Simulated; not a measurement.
Relaxed-ion elastic tensor of EuS (rock salt, Fm-3m) in GPa (Voigt order), r²SCAN in a plane-wave PAW code; density 6.03 g/cm³, 25.33 Å³ per atom.

```
 141  10.7  10.7   0.0   0.0   0.0
10.7   141  10.7   0.0   0.0   0.0
10.7  10.7   141   0.0   0.0   0.0
 0.0   0.0   0.0  30.1   0.0   0.0
 0.0   0.0   0.0   0.0  30.1   0.0
 0.0   0.0   0.0   0.0   0.0  30.1
```

Problem. Is the crystal mechanically stable?

Solution. Yes: the smallest eigenvalue of C is 30.1 GPa.

Problem. Work out the Voigt, Reuss and Hill averages.

Solution. K_V = 54.0, K_R = 54.0, K_H = 54.0; G_V = 44.1, G_R = 38.4, G_H = 41.2 GPa.

Problem. Give Young's modulus, Poisson's ratio, Pugh's ratio and the universal anisotropy index.

Solution. E = 9KG/(3K + G) = 98.6 GPa; ν = 0.20; K/G = 1.31 (brittle by the Pugh limit of 1.75); A_U = 5G_V/G_R + K_V/K_R − 6 = 0.74.

Problem. Estimate the sound speeds and the Debye temperature.

Solution. v_l = √((K + 4G/3)/ρ) = 4250 m/s, v_t = √(G/ρ) = 2610 m/s, mean 2880 m/s; Θ = (h/k)(3n/4πV)^(1/3) v_m = 292 K.

Symmetry was held in the r²SCAN relaxation. Magnetic state: ferromagnetic, chosen from 3 collinear starts compared on coarse meshes (ties went to the first, and starts can fall back to one state), not a proven ground state. Caveat: open 4f shells can settle in a state that is not the lowest. Other orbital occupations within this spin state were not tried. No Hubbard U is applied. As this level gives no gap, shear constants depend on the k-mesh and smearing (Fermi–Dirac, 0.1 eV here). Spin–orbit coupling is left out wherever it is not named.

Potentials: the later of the program's two PAW sets.
